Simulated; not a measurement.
## Data sheet: CaGaSi (DFT)

CaGaSi:
```
CaGaSi
1.0
    4.10935     0.00000     0.00000
   -2.05468     3.55880     0.00000
    0.00000     0.00000     4.39138
Ca Ga Si
1 1 1
Direct
  0.66667   0.33333   0.00000
  0.00000   0.00000   0.50000
  0.33333   0.66667   0.50000
```

Space group P-6m2 (No. 187); conventional cell a = 4.1094 Å, b = 4.1094 Å, c = 4.3914 Å, α = 90.00°, β = 90.00°, γ = 120.00°.

Method: plane-wave PAW r²SCAN. Geometry: relaxed at this level of theory. Other levels are named where they apply.

**Cell and energy**

- Volume per atom: 21.41 Å³
- Density: 3.57 g/cm³
- Formation energy from the elements (no fitted shifts): -0.53 eV/atom

**Electronic structure**

* **Electronic character**: metallic (no gap)
* **Density of states at the Fermi level**: 0.30 states/eV per atom (mean over ±0.08 eV)

The workflow started from a Materials Project entry (that database holds measured and hypothetical structures alike); the Crystallography Open Database copy checked does not list it. With Ga and Si taken as one species the cell has the higher symmetry P6/mmm, so it may be an ordered model of a mixed-site phase. Whether it is the stable phase at ambient conditions was not checked. The cell was relaxed with r²SCAN under the symmetry of its start; whether a distortion lowers the energy is not shown. The references are the lowest solids computed at this level, not always the standard phases. Scalar-relativistic: spin–orbit coupling is off unless named, which matters more the heavier the elements.

Potentials: the later of the program's two PAW sets.
